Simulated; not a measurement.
Formation energies at 0 K from PBE in a plane-wave PAW code, against the elements in the same set-up, with no fitted corrections:

| phase | ΔH_f (eV/atom) |
|---|---|
| Ni3Se2, R32 (Ni on 9d, Se on 6c) | -0.262 |
| Ni3Se4, Fd-3m (Ni on 8a, Ni on 16d, Se on 32e) | -0.306 |
| NiSe2, Pa-3 (Ni on 4b, Se on 8c) | -0.231 |
| NiSe, R3m (Ni on 9b, Se on 9b) | -0.283 |

### Question
Is NiSe, R3m (Ni on 9b, Se on 9b) stable against these phases and the elements?

### Answer
The lowest competing mixture is 0.58 Ni3Se4 + 0.42 Ni3Se2 (fractions of atoms). NiSe lies 4 meV/atom above this mixture and would decompose. The full set behind this holds at least three quarters of the ordered compounds of these elements in the selection from the Crystallography Open Database that was checked; others could change the result.

Standing as an ambient phase not checked: NiSe, R3m (Ni on 9b, Se on 9b); Ni3Se2, R32 (Ni on 9d, Se on 6c); Ni3Se4, Fd-3m (Ni on 8a, Ni on 16d, Se on 32e); NiSe2, Pa-3 (Ni on 4b, Se on 8c). Began spin-polarised and lost the moments: NiSe2, Pa-3 (Ni on 4b, Se on 8c). All cells were relaxed under the symmetry of their starts (and spin orders); stability against distortions was not tested throughout. Rows with no word on spin ran without spin polarisation. Scalar-relativistic: spin–orbit coupling is off unless named, which matters more the heavier the elements.

Potentials: the earlier of the program's two PAW sets.

Formation energies count from the lowest solids of the elements computed at the same level, not from gases.
